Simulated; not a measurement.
# Mg3Sc: what symmetry allows forces and stress to be

```
Mg Sc
1.0
     4.54171    0.00000    0.00000
     0.00000    4.69092   -0.08002
     0.00000   -0.08002    4.34553
Mg Sc
3 1
Direct
  0.50000 0.47325 0.98123
  0.50000 0.00905 0.49793
  0.00000 0.52054 0.50139
  0.00000 0.99716 0.01944
```

Theory: DFT PBEsol, scalar-relativistic, plane waves, PAW.

Cutoff 420 eV; k points 8×8×8 on the computed 4-atom cell (Γ-centred); Gaussian smearing, width 0.10 eV; no spin polarisation.

This distorted cell has space group Pm, with 2 operations.

**Question.** Without a calculation: in which directions can each atom feel a force?

**Answer.** A force must be left unchanged by every operation that keeps its atom in place, so it lies in the space that those operations leave fixed. Atoms that the group maps onto each other feel forces of one size.
| atom | site symmetry | operations at the site | equivalent to atom | allowed force (Cartesian) |
| --- | --- | --- | --- | --- |
| Mg1 | m | 2 | 1 | in the plane normal to (1.00, 0.00, 0.00) |
| Mg2 | m | 2 | 2 | in the plane normal to (1.00, 0.00, 0.00) |
| Mg3 | m | 2 | 3 | in the plane normal to (1.00, 0.00, 0.00) |
| Sc4 | m | 2 | 4 | in the plane normal to (1.00, 0.00, 0.00) |

That leaves 8 independent force components of 12, tied by 2 conditions that the forces sum to zero, so 6 remain. A relaxation in this cell that keeps the symmetry moves the atoms in these directions alone.

**Question.** And the stress tensor?

**Answer.** It must be invariant under the point group, which leaves 4 independent components: xz, xy vanish.

**Question.** Do the computed values obey this?

**Answer.** Yes. Forces (eV/Å):
```
Mg1  0.000  0.446  0.344
Mg2  0.000 -0.249  0.093
Mg3  0.000 -0.272 -0.006
Sc4  0.000  0.075 -0.431
```

Stress (GPa, compression positive, xx yy zz yz xz xy): -1.12 -0.92 -0.78 1.41 0.00 0.00. The program imposes the same operations on density, forces and stress, so this confirms the analysis and is no independent test of the calculation.

Spin polarisation was left out, and a magnetic state may lie lower.

Cost: the PBEsol single point behind this (4 atoms in its input) needed 29 s of wall time on one thread (processor not recorded). The program was a development build.
